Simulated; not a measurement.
AlSb (zinc blende, F-43m) at seven volumes, plane-wave PAW HSE06, scaled uniformly. One row is withheld.

| V (Å³/atom) | P (GPa) | gap on the k-mesh (eV) |
|---|---|---|
| 26.716 | 6.50 | 1.61 |
| 27.597 | ? | ? |
| 28.478 | 1.83 | 1.74 |
| 29.358 | 0.00 | 1.79 |
| 30.239 | -1.56 | 1.84 |
| 31.120 | -2.89 | 1.76 |
| 32.001 | -4.02 | 1.54 |

Problem. Fit the shown pressures and predict the withheld one.

Solution. P = (3/2)B₀(x^(7/2) − x^(5/2))[1 + (3/4)(B′ − 4)(x − 1)] with x = (V₀/V)^(2/3). Least squares on the six rows gives V₀ = 29.358 Å³/atom, B₀ = 56.2 GPa, B′ = 4.32. At V = 27.597, x = 1.0421 and P = 3.97 GPa. The run itself gave 3.98 GPa.

Problem. Do the same for the gap.

Solution. A parabola in y = ln(V/V₀) gives E_g = 1.81 + (-0.2)y + (-28)y² eV; at y = -0.0619 that is 1.72 eV. The run gave 1.68 eV, so one smooth curve does not hold; the edges may move to other bands or points.

Symmetry was held in the HSE06 relaxation. Spin–orbit coupling is left out wherever it is not named.

Potentials: the later of the program's two PAW sets.
